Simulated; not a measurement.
ZnCu$_{2}$GeS$_{4}$ in space group Pmn2_1 (No. 31; Pearson symbol oP16) at seven volumes, DFT-PBEsol with PAW potentials, shape and atoms relaxed at each. One row is withheld.

```json
[
 {"V (Å³/atom)": "16.530", "P (GPa)": "10.01", "gap on the k-mesh (eV)": "0.92"},
 {"V (Å³/atom)": "17.075", "P (GPa)": "6.09", "gap on the k-mesh (eV)": "0.77"},
 {"V (Å³/atom)": "17.620", "P (GPa)": "2.78", "gap on the k-mesh (eV)": "0.64"},
 {"V (Å³/atom)": "18.165", "P (GPa)": "0.00", "gap on the k-mesh (eV)": "0.51"},
 {"V (Å³/atom)": "18.710", "P (GPa)": "-2.34", "gap on the k-mesh (eV)": "0.40"},
 {"V (Å³/atom)": "19.255", "P (GPa)": "-4.31", "gap on the k-mesh (eV)": "0.29"},
 {"V (Å³/atom)": "19.800", "P (GPa)": "?", "gap on the k-mesh (eV)": "?"}
]
```

### Question
Fit the shown pressures and predict the withheld one.

### Answer
P = (3/2)B₀(x^(7/2) − x^(5/2))[1 + (3/4)(B′ − 4)(x − 1)] with x = (V₀/V)^(2/3). Least squares on the six rows gives V₀ = 18.165 Å³/atom, B₀ = 84.9 GPa, B′ = 4.72. At V = 19.800, x = 0.9442 and P = -5.97 GPa. The run itself gave -5.95 GPa.

### Question
Do the same for the gap.

### Answer
A parabola in y = ln(V/V₀) gives E_g = 0.51 + (-4.0)y + (3)y² eV; at y = 0.0862 that is 0.19 eV. The run gave 0.19 eV.

The workflow started from a Materials Project entry (that database holds measured and hypothetical structures alike); the Crystallography Open Database copy checked does not list it. With Zn and Ge taken as one species the cell has the higher symmetry Pmc2_1, so it may be an ordered model of a mixed-site phase. Its standing as an ambient phase is unchecked. The cell was relaxed with PBEsol under the symmetry of its start; whether a distortion lowers the energy is not shown. No spin polarisation was allowed. Spin–orbit coupling is left out wherever it is not named.

Potentials: the later of the program's two PAW sets.
